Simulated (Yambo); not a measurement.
Yambo input for BN (space group P-6m2, No. 187) (a = 2.5022 Å, b = 2.5022 Å, c = 6.7656 Å, α = 90.00°, β = 90.00°, γ = 120.00°), on LDA (Quantum ESPRESSO, PseudoDojo norm-conserving, 84 Ry, scalar-relativistic) wavefunctions on a 24×24×8 mesh:

```
optics
chi
dipoles
kernel
FFTGvecs= 40 Ry
Chimod= "HARTREE"
NGsBlkXd= 4 Ry
% QpntsRXd
 1 | 1 |
%
% BndsRnXd
 1 | 28 |
%
GrFnTpXd= "R"
% EnRngeXd
 0.0 | 20.0 | eV
%
% DmRngeXd
 0.2 | 0.2 | eV
%
CGrdSpXd= 50
ETStpsXd= 161
% LongDrXd
 0.0 | 0.0 | 1.0 |
%
```

First lines of the file o-*.eps_q1_inv_rpa_dyson:

```
Absorption @ Q(1):   0.00000000     0.00000000     1.00000000    [q->0 direction]
#
# [ X ] Hartree size     :   51
# [GEN] GF Energies     : Slater exchange(X)+Perdew & Wang(C)
# [GEN] Green`s Function     : Retarded
#
# [GEN] Gauge     : Length
# [GEN] [r,Vnl] included     : yes
#
#    E[1] [eV]     Im(eps)     Re(eps)     Im(eps_o)     Re(eps_o)
#
     0.000000     0.57065E-15     2.511161     -0.70948E-18     2.956710
     0.125000     0.736335E-3     2.511390     0.951229E-3     2.957006
     0.250000     0.001475     2.512079     0.001906     2.957896
     0.375000     0.002220     2.513230     0.002866     2.959383
     0.500000     0.002972     2.514847     0.003837     2.961471
     0.625000     0.003736     2.516936     0.004820     2.964167
     0.750000     0.004514     2.519505     0.005819     2.967481
     0.875000     0.005309     2.522563     0.006839     2.971424
     1.000000     0.006126     2.526123     0.007884     2.976010
     1.125000     0.006967     2.530199     0.008957     2.981254
     1.250000     0.007837     2.534807     0.010064     2.987177
     1.375000     0.008741     2.539966     0.011209     2.993800
     1.500000     0.009684     2.545699     0.012400     3.001150
     1.625000     0.010672     2.552032     0.013642     3.009255
     1.750000     0.011712     2.558994     0.014944     3.018151
     1.875000     0.012812     2.566620     0.016314     3.027876
     2.000000     0.013982     2.574949     0.017763     3.038475
     2.125000     0.015233     2.584028     0.019303     3.050001
     2.250000     0.016577     2.593909     0.020949     3.062513
     2.375000     0.018031     2.604653     0.022718     3.076081
     2.500000     0.019614     2.616335     0.024631     3.090785
     2.625000     0.021350     2.629037     0.026714     3.106721
     2.750000     0.023269     2.642863     0.028999     3.124001
     2.875000     0.025410     2.657931     0.031529     3.142758
     3.000000     0.027821     2.674389     0.034354     3.163153
     3.125000     0.030567     2.692414     0.037545     3.185381
     3.250000     0.033733     2.712227     0.041192     3.209682
     3.375000     0.037438     2.734104     0.045423     3.236357
     3.500000     0.041848     2.758398     0.050412     3.265786
     3.625000     0.047203     2.785566     0.056417     3.298463
     3.750000     0.053869     2.816215     0.063822     3.335039
     3.875000     0.062420     2.851165     0.073237     3.376392
     4.000000     0.073822     2.891548     0.085679     3.423728
```
(The file goes on to the top of the energy range.) Convergence of the RPA response with its 24×24×8 mesh was not tested.

Geometry of the Materials Project entry, not relaxed at this level.

This is not the ordinary phase of the substance; no match was found in the copy of COD used, and its stability was not checked.

The distance between layers or molecules is the database entry's, not relaxed here. Functionals without dispersion can leave it too large, which widens gaps and weakens the response across layers: the numbers belong to this cell.
